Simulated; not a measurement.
**Data sheet: FeCo (DFT)**

FeCo:
```
CELL_PARAMETERS angstrom
      2.80025     0.00000     0.00000
      0.00000     2.80025     0.00000
      0.00000     0.00000     2.80025
ATOMIC_POSITIONS crystal
  Fe 0.00000 0.00000 0.00000
  Co 0.50000 0.50000 0.50000
```
The run is spin-polarised; directions of the spins, atom by atom: ↑ ↑.

Space group Pm-3m (No. 221), CsCl type; conventional cell a = 2.800 Å, b = 2.800 Å, c = 2.800 Å, α = 90.00°, β = 90.00°, γ = 90.00°.

Method: PBEsol (plane waves, PAW). Structure relaxed to zero pressure with the same functional. Other levels are named where they apply.

### Cell and energy

```yaml
volume_per_atom: 10.98 Å³
density: 8.68 g/cm³
Formation energy from the elements (no fitted shifts): -0.028 eV/atom
```

### Electronic structure

```yaml
electronic_character: metallic (no gap)
Density of states at the Fermi level: 0.75 states/eV per atom (mean over ±0.08 eV)
```

### Magnetism

```yaml
magnetic_order: ferromagnetic
net_moment: 2.22 μB per atom
```

### Mechanics

```yaml
Bulk modulus (Birch–Murnaghan fit): 216 GPa
Pressure derivative B′: 4.8
Elastic constants (relaxed ions, GPa): C11 = 293, C12 = 181, C44 = 148
mechanical_stability: stable (all eigenvalues of C positive)
hill_bulk_and_shear_moduli: 218 and 100 GPa
Young's modulus: 261 GPa
Poisson's ratio: 0.30
debye_temperature_from_the_elastic_constants: 509 K
```

Symmetry was held in the PBEsol relaxation. Spin order of the final state: ferromagnetic, chosen from 5 collinear starts compared on coarse meshes (ties went to the first, and starts can fall back to one state), not a proven ground state. Textbook magnetic order: ferromagnetic. As this level gives no gap, shear constants depend on the k-mesh and smearing (Fermi–Dirac, 0.1 eV here). The references are the lowest solids computed at this level, not always the standard phases.

Potentials: the earlier of the program's two PAW sets. The files were generated under PBE; for other functionals the program regenerates the frozen cores, and for LDA and PBEsol the local potential too.
